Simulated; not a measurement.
ScAg:
```yaml
crystal:
  lattice:
    - [3.41516, 0.00000, 0.00000]
    - [0.00000, 3.41516, 0.00000]
    - [0.00000, 0.00000, 3.41516]
  atoms:
    - { symbol: Sc, position: [0.50000, 0.50000, 0.50000] }
    - { symbol: Ag, position: [0.00000, 0.00000, 0.00000] }
```

Relaxed with r²SCAN. Special points in fractions of this cell's reciprocal vectors: Γ (0.000, 0.000, 0.000); X (0.000, 0.500, 0.000); M (0.500, 0.500, 0.000); R (0.500, 0.500, 0.500).

List the band energies nearest the Fermi level at these points for DFT-r²SCAN with PAW potentials.

In eV from the Fermi level; about four levels below and three above (degenerate sets whole), none deeper than 8.9 eV; points with the same levels are listed once.

| k | below | above |
|---|---|---|
| Γ | -6.02 -6.02 -4.95 -4.95 -4.95 | 0.70 0.70 2.83 2.83 2.83 |
| X | -5.19 -5.19 -4.83 -3.34 -2.63 | 0.25 1.22 1.22 |
| M | -4.41 -1.86 -0.10 -0.10 | 1.06 2.43 2.43 |
| R | -4.39 -4.39 -1.30 -1.30 -1.30 | 3.42 3.42 3.94 |

Space group Pm-3m (CsCl type). The first step of the workflow began from a Materials Project structure, measured or hypothetical; the Crystallography Open Database files this formula in space group No. 221, but the cells were not matched. Whether it is the stable phase at ambient conditions was not checked. Symmetry was held in the r²SCAN relaxation; its stability against distortions is not shown here. No spin polarisation was allowed. Spin–orbit coupling is left out wherever it is not named.

Potentials: the later of the program's two PAW sets.
